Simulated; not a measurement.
Polymorphs of Sn, each relaxed with DFT-PBEsol with PAW potentials:

A: simple hexagonal (P6/mmm)
a = 3.208 Å, b = 3.208 Å, c = 3.016 Å, α = 90.00°, β = 90.00°, γ = 120.00°

```json
[
 {"atom": "Sn", "site": "1a", "symmetry": "6/mmm", "x": "0.0000", "y": "0.0000", "z": "0.0000"}
]
```

B: diamond (Fd-3m)
a = 6.5412 Å, b = 6.5412 Å, c = 6.5412 Å, α = 90.00°, β = 90.00°, γ = 90.00°

```csv
atom,site,symmetry,x,y,z
Sn,8a,-43m,0.0000,0.0000,0.0000
```

C: Im-3m
a = b = c = 8.068 Å, α = β = γ = 90.00°

```
atom  site  symmetry       x       y       z
----  ----  --------  ------  ------  ------
Sn     12d     -4m.2  0.0000  0.2500  0.5000
```

Put the candidates in order of energy per atom at 0 K, lowest first, for PBEsol.

A (+0 meV/atom), B (+29 meV/atom), C (+195 meV/atom)

Typed or built starts, not in the databases checked: A. Not the usual ambient phase: A; B; C. All cells were relaxed under the symmetry of their starts (and spin orders); stability against distortions was not tested throughout. Scalar-relativistic: spin–orbit coupling is off unless named, which matters more the heavier the elements.

Energies hold the estimated change up to a 700 eV cutoff; steps of a few meV lie near the error of the meshes.

Potentials: the earlier of the program's two PAW sets. The files were generated under PBE; for other functionals the program regenerates the frozen cores, and for LDA and PBEsol the local potential too.
